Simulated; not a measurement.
## AcC, relaxed from a wurtzite start to space group P6_3/mmc (read at 0.02 Å)

Method: PBEsol, scalar-relativistic; no spin polarisation; PAW, 600 eV, Γ-centred 8×8×6 mesh, 0.05 eV Gaussian smearing; PAW files: the program's generated set soft_2.

```
CELL_PARAMETERS angstrom
4.38438 0.00000 0.00000
-2.19219 3.79698 0.00000
0.00000 0.00000 5.97523
ATOMIC_POSITIONS crystal
Ac 0.66667 0.33333 0.06271
Ac 0.33333 0.66667 0.56271
C 0.66667 0.33333 0.56249
C 0.33333 0.66667 0.06249
```

The cell came from substitution into a structure type; whether the compound takes it is for experiment to say.

The cell above was scaled in volume, and shape and atoms were relaxed at each volume within its symmetry. Energies are counted from the cell above.

Cell and atoms are those of this level's equilibrium.

```tsv
V (Å³/atom)	ΔE (meV/atom)	P from the stress (GPa)
23.873	9.52	3.05
24.371	2.41	1.50
24.868	0.00	0.07
25.365	1.93	-1.30
25.863	7.88	-2.54
```

Task: Do the energies and the pressures agree? Compare −ΔE/ΔV between neighbouring points (1 meV/Å³ = 0.1602 GPa) with the mean of their pressures.

Result: 
| interval (Å³/atom) | −ΔE/ΔV (GPa) | mean P (GPa) |
| --- | --- | --- |
| 23.87 to 24.37 | 2.3 | 2.3 |
| 24.37 to 24.87 | 0.8 | 0.8 |
| 24.87 to 25.37 | -0.6 | -0.6 |
| 25.37 to 25.86 | -1.9 | -1.9 |
They differ by 0.01 GPa at most.

Task: What do the two routes give for V0, B0 and B0′?

Result: A third-order Birch–Murnaghan fit of the energies: V0 = 24.89 Å³/atom, B0 = 70 GPa, B0′ = 2.8. A polynomial of P in ln V, with B = −dP/d ln V at P = 0: V0 = 24.89 Å³/atom, B0 = 70 GPa, B0′ = 2.6.

B0·V0 = 69.7 GPa × 24.89 Å³ = 10.83 eV/atom sets the scale: near the minimum ΔE ≈ ½ B0 V0 x², with x = V/V0 − 1, and a pressure of 0.7 GPa squeezes the volume by about 1 %. At the ends of the curve: x = −4.1 % predicts 9.0 meV/atom and the run gives 9.5; x = +3.9 % predicts 8.3 meV/atom and the run gives 7.9. The curve is steeper than the parabola on the compressed side and flatter on the expanded side: the bulk modulus rises with pressure.

Scalar-relativistic only: spin–orbit splittings of the heavy atoms' levels are missing. The run is a metal.

Wall times with 4 atoms in the input, where recorded: PBEsol fixed-volume relaxation (4 runs), 25 to 31 s each; PBEsol single point, 34 s. They ran on 4 threads (processor not recorded). This isn't a like-for-like benchmark. The program was a development build.
